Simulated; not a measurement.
Hypothetical wurtzite-type AlN/SiC superlattices of composition AlSiCN, each relaxed with PBEsol (plane waves, PAW):

A: P3m1
a = 3.126 Å, b = 3.126 Å, c = 9.973 Å, α = 90.00°, β = 90.00°, γ = 120.00°

```
atom  site  symmetry       x       y       z
----  ----  --------  ------  ------  ------
Al      1b       3m.  0.3333  0.6667  0.9958
N       1b       3m.  0.3333  0.6667  0.1975
Al      1c       3m.  0.6667  0.3333  0.2356
N       1c       3m.  0.6667  0.3333  0.4403
Si      1b       3m.  0.3333  0.6667  0.5039
C       1b       3m.  0.3333  0.6667  0.6850
Si      1c       3m.  0.6667  0.3333  0.7576
C       1c       3m.  0.6667  0.3333  0.9369
```

B: P3m1
a = 3.110 Å, b = 3.110 Å, c = 20.061 Å, α = 90.00°, β = 90.00°, γ = 120.00°

```csv
atom,site,symmetry,x,y,z
Al,1b,3m.,0.3333,0.6667,0.0021
N,1b,3m.,0.3333,0.6667,0.1001
Al,1c,3m.,0.6667,0.3333,0.1245
N,1c,3m.,0.6667,0.3333,0.2223
Al,1b,3m.,0.3333,0.6667,0.2466
N,1b,3m.,0.3333,0.6667,0.3446
Al,1c,3m.,0.6667,0.3333,0.3689
N,1c,3m.,0.6667,0.3333,0.4685
Si,1b,3m.,0.3333,0.6667,0.4991
C,1b,3m.,0.3333,0.6667,0.5905
Si,1c,3m.,0.6667,0.3333,0.6242
C,1c,3m.,0.6667,0.3333,0.7167
Si,1b,3m.,0.3333,0.6667,0.7502
C,1b,3m.,0.3333,0.6667,0.8427
Si,1c,3m.,0.6667,0.3333,0.8767
C,1c,3m.,0.6667,0.3333,0.9677
```

**Question.** Rank these by energy per atom at 0 K (lowest first), as PBEsol gives it.

**Answer.** B (+0 meV/atom), A (+123 meV/atom)

Both are made-up layer stacks, not known phases of AlSiCN. All cells were relaxed under the symmetry of their starts (and spin orders); stability against distortions was not tested throughout.

Energies hold the estimated change up to a 700 eV cutoff; steps of a few meV lie near the error of the meshes.

Potentials: the earlier of the program's two PAW sets. The files were generated under PBE; for other functionals the program regenerates the frozen cores, and for LDA and PBEsol the local potential too.
